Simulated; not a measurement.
CaI2:
```yaml
crystal:
  lattice:
    - [4.43298, 0.00000, 0.00000]
    - [-2.21649, 3.83907, 0.00000]
    - [0.00000, 0.00000, 6.92264]
  atoms:
    - { symbol: Ca, position: [0.00000, 0.00000, 0.00000] }
    - { symbol: I, position: [0.33333, 0.66667, 0.25745] }
    - { symbol: I, position: [0.66667, 0.33333, 0.74255] }
```

Cartesian axes are those of the cell as given.

Question: Give the high-frequency dielectric tensor and the Born effective charge tensors of the independent atoms from DFPT, plane-wave PAW PBE+D3(BJ).

Answer: 
ε∞:
```
3.98  0.00  0.00
0.00  3.98  0.00
0.00  0.00  3.71
```
Z* of atom 1 (Ca), rows: field, columns: displacement, in e:
```
2.44  0.00  0.00
0.00  2.44  0.00
0.00  0.00  1.61
```
Z* of atom 2 (I), rows: field, columns: displacement, in e:
```
-1.22   0.00   0.00
 0.00  -1.22   0.00
 0.00   0.00  -0.80
```

Static charges for comparison (Bader): Ca1 +1.46, I2 -0.73 e. Born charges measure polarisation by displacement and can exceed these by far.

Space group P-3m1 (CdI2 type). The workflow started from a Materials Project entry (that database holds measured and hypothetical structures alike); the Crystallography Open Database files this formula in space group No. 164, but the cells were not matched. Whether it is the stable phase at ambient conditions was not checked. Symmetry was held in the PBE+D3(BJ) relaxation; phonons on a q-mesh show no instability. Scalar-relativistic: spin–orbit coupling is off unless named, which matters more the heavier the elements.

Potentials: the later of the program's two PAW sets.
